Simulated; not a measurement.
MgO (CsCl type, Pm-3m) under volume change, plane-wave PAW r²SCAN, scaled uniformly.

```csv
V (Å³/atom),E − E(relaxed) (meV/atom),P (GPa),gap on the k-mesh (eV)
8.215,42.3,18.08,4.48
8.486,17.8,11.10,4.12
8.757,4.2,5.13,3.79
9.027,0.0,0.00,3.49
9.298,3.8,-4.40,3.21
9.569,14.5,-8.18,2.95
9.840,31.2,-11.43,2.70
```

**Question.** What does a third-order Birch–Murnaghan fit give for V₀, B₀ and B′?

**Answer.** V₀ = 9.03 Å³/atom, B₀ = 158 GPa, B′ = 4.1.

**Question.** How does the gap respond to pressure near equilibrium?

**Answer.** dE_g/d ln V ≈ -9.7 eV, so dE_g/dP = −(dE_g/d ln V)/B₀ ≈ 62 meV/GPa (for the gap sampled on this mesh).

This is a known high-pressure phase of the composition, computed here at zero pressure and temperature. The r²SCAN relaxation kept the symmetry of its start. At this level the phase is mechanically unstable.

Potentials: the later of the program's two PAW sets.
